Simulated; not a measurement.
CoO (rock salt, space group No. 225) at seven volumes, the unnamed program at the HSE06 level (PAW), scaled uniformly. One row is withheld.

| V (Å³/atom) | P (GPa) |
|---|---|
| 8.448 | 24.95 |
| 8.727 | 15.22 |
| 9.005 | 7.00 |
| 9.284 | 0.00 |
| 9.562 | -5.92 |
| 9.841 | ? |
| 10.119 | -15.22 |

Problem. Fit the shown pressures and predict the withheld one.

Solution. Third-order Birch–Murnaghan: P = (3/2)B₀(x^(7/2) − x^(5/2))[1 + (3/4)(B′ − 4)(x − 1)] with x = (V₀/V)^(2/3). Least squares on the six rows gives V₀ = 9.284 Å³/atom, B₀ = 214.1 GPa, B′ = 4.46. At V = 9.841, x = 0.9619 and P = -10.96 GPa. The run itself gave -10.95 GPa.

Space group Fm-3m (rock salt). Symmetry was held in the HSE06 relaxation. Magnetic state: ferromagnetic, the only order run, not a proven ground state. The cell computed holds one magnetic atom, so no antiferromagnetic order was within reach. Textbook magnetic order: antiferromagnetic. Other orbital occupations within this spin state were not tried. The run found no gap on its 10 × 10 × 10 k-mesh, whereas real CoO is an insulator. The fitted curve therefore belongs to a metallic state that is probably not the lowest one.

Potentials: the earlier of the program's two PAW sets. The files were generated under PBE; for other functionals the program regenerates the frozen cores, and for LDA and PBEsol the local potential too.
